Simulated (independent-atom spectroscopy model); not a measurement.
**X-ray reflectivity of BN / GaAs**

Model calculation of the specular X-ray reflectivity by Parratt recursion with Névot-Croce roughness and Henke factors; no beam divergence or background; θ is the grazing angle of incidence, not 2θ. Photon energy 17479.3 eV; layers from the top.

| layer | density (g/cm³) | thickness (nm) | roughness of its top (nm) |
| --- | --- | --- | --- |
| BN | 1.83 | 1.96 | 0.31 |
| GaAs | 5.32 | substrate | 0.18 |

```csv
θ (°),log₁₀ R
0.1,-0.04
0.15,-0.48
0.2,-1.55
0.25,-2.16
0.3,-2.65
0.35,-3.09
0.4,-3.52
0.45,-3.95
0.5,-4.32
0.55,-4.56
0.6,-4.61
0.65,-4.57
0.7,-4.54
0.75,-4.53
0.8,-4.54
0.85,-4.57
0.9,-4.62
0.95,-4.69
1,-4.78
1.05,-4.87
1.1,-4.98
1.15,-5.11
1.2,-5.25
1.25,-5.40
1.3,-5.56
1.35,-5.73
1.4,-5.90
1.45,-6.07
1.5,-6.22
1.55,-6.32
1.6,-6.38
1.65,-6.41
1.7,-6.41
1.75,-6.42
1.8,-6.43
1.85,-6.44
1.9,-6.47
1.95,-6.52
2,-6.57
2.05,-6.64
2.1,-6.71
2.15,-6.79
2.2,-6.88
2.25,-6.98
2.3,-7.08
2.35,-7.18
2.4,-7.27
2.45,-7.36
2.5,-7.45
2.55,-7.52
```

The reflectivity stays below one half from 0.15° on. Away from its ends the grid shows 1 minimum deeper than 0.02 in log₁₀ R, and log₁₀ R is -7.5 at 2.55°.
